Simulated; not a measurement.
Level of theory: DFT PBE, scalar-relativistic, plane waves, PAW. Cutoff 420 eV, Γ-centred meshes of about 0.25 Å⁻¹ or finer for metals and 0.3 Å⁻¹ for insulators (2π included), Gaussian smearing. No spin polarisation.

A search for Ti3Te3Mo2 relaxed 22 candidates briefly (structure types from databases with the species swapped, cells proposed by chemical analogy and random cells on Wyckoff sites, of up to 16 atoms) and refined the best few, then tested the leader with random kicks and phonons.

Energies over the elements count from the elements' standard structures at the same level, with no fitted energy shifts.

Task: What did the search find?

Result: Space group P4mm (No. 99), tetragonal, a = 3.465 Å, c = 12.539 Å. Ti on its first site is surrounded by 8 Te at 2.94–2.98 Å, 1 Mo at 3.31 Å and 5 Ti at 3.40–3.47 Å; Ti on its second site has 5 Mo at 2.63–2.78 Å, 4 Te at 2.91 Å, 1 Ti at 3.20 Å and 4 Ti at 3.47 Å; around Ti on its third site lie 8 Te at 2.95–2.98 Å, 1 Ti at 3.20 Å and 5 Ti at 3.40–3.47 Å; Te on its first site has 4 Ti at 2.94 Å, 5 Mo at 2.97–2.99 Å and 5 Te at 3.33–3.47 Å; around Mo on its first site lie 1 Ti at 2.63 Å, 4 Mo at 2.78 Å, 4 Te at 2.97 Å, 1 Ti at 3.31 Å and 4 Mo at 3.47 Å; 3 more sites not described. It came from a cell proposed by chemical analogy (P4mm). The next of the refined candidates lies 113 meV/atom higher. Its energy over the elements is −0.19 eV/atom, and it has no gap on the mesh. Its phonons show no imaginary mode at Γ, the only point computed. With its atoms moved at random it came back.

```yaml
crystal:
  lattice:
    - [3.46513, 0.00000, 0.00000]
    - [0.00000, 3.46513, 0.00000]
    - [0.00000, 0.00000, 12.53880]
  atoms:
    - { symbol: Ti, position: [0.00000, 0.00000, 0.51044] }
    - { symbol: Ti, position: [0.00000, 0.00000, 0.98385] }
    - { symbol: Ti, position: [0.00000, 0.00000, 0.23942] }
    - { symbol: Te, position: [0.50000, 0.50000, 0.64020] }
    - { symbol: Te, position: [0.50000, 0.50000, 0.10842] }
    - { symbol: Te, position: [0.50000, 0.50000, 0.37483] }
    - { symbol: Mo, position: [0.00000, 0.00000, 0.77409] }
    - { symbol: Mo, position: [0.50000, 0.50000, 0.87875] }
```

It is the lowest that this search found, not a proven ground state; larger cells weren't tried, and a mixture of other phases may lie lower. These runs have no spin–orbit coupling, which can matter for Te. The reference form of Te is held partly by dispersion forces, which this level lacks. The runs of the search kept here took about 180 CPU minutes on Intel(R) Xeon(R) Platinum 8259CL CPU @ 2.50GHz (Skylake/Cascade Lake), a shared host. Some candidate types were left out of the draw beforehand, so a known form may be missing.
